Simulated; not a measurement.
Monolayer Ti2F2N (M2XT2 MXene (hcp sites)-type, P-3m1 in the vacuum cell, 5 atoms) under equal strain ε along x and y, atoms relaxed, plane-wave PAW PBE. Strained cells keep size and symmetry, so buckling is not allowed; words on stability below refer to the unstrained layer.

```csv
ε (%),tension xx (N/m)
-4,?
-2,-6.54
0,0.00
2,5.46
4,10.01
```

Task: Fit the shown tensions and predict the withheld one.

Result: A parabola gives σ = -0.03 + 300.4ε + (-1244)ε² N/m, whose slope estimates C11 + C12. At ε = -0.04 that is -14.04 N/m. The run itself gave -14.29 N/m.

The layer was typed in or built on a layer type; whether it exists free-standing was not checked. Symmetry was held in the PBE relaxation; its stability against distortions is not shown here. Magnetic state: ferromagnetic, the only order run, not a proven ground state. No Hubbard U is applied.

Potentials: the later of the program's two PAW sets.
